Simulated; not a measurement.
The cell whose phonons are given is a generated cell of Pd: the first start was made by placing the elements on the sites of a structure type, and the end was not matched to a known phase here, so it may be hypothetical. Known forms of Pd include space group No. 225.

Phonons of a relaxed structure of Pd by density-functional perturbation theory (low response-accuracy setting, no LO–TO term) at the zone centre. Computed with r2SCAN (plane waves to 500 eV, PAW, scalar-relativistic). Γ-centred k-mesh 16×16×16, Fermi–Dirac smearing 0.05 eV. The values are rounded to 5 cm⁻¹; in metals and narrow-gap cells they move by 10 % and more with mesh and smearing.

Pd is modelled in the tetragonal space group I4₁/amd, origin choice 1 (No. 141), Pearson symbol tI4. Lattice parameters: a = 4.971 Å, b = 4.971 Å, c = 2.666 Å, α = 90.00°, β = 90.00°, γ = 90.00°. Pd on 4a sees 6 Pd at 2.573–2.666 Å. (Neighbours: up to the widest gap in distance over summed covalent radii, below 1.35, at either atom.)
(The calculation used a cell of 2 atoms; values per cell refer to that cell.)

Space group I4₁/amd (No. 141), AFLOW prototype A_tI4_141_a (A5, as in Sn).

**Question.** Are there soft modes? Where, and how strong?

**Answer.** It is dynamically unstable: imaginary modes at Γ (65i cm⁻¹).

**Question.** Give the phonon wavenumbers.

**Answer.** 
```json
[
 {"q": "Γ", "wavenumbers (cm⁻¹; i marks imaginary)": "65i, 0 (×3), 215 (×2)"}
]
```

The run was done without spin polarisation; magnetic states were not tried.
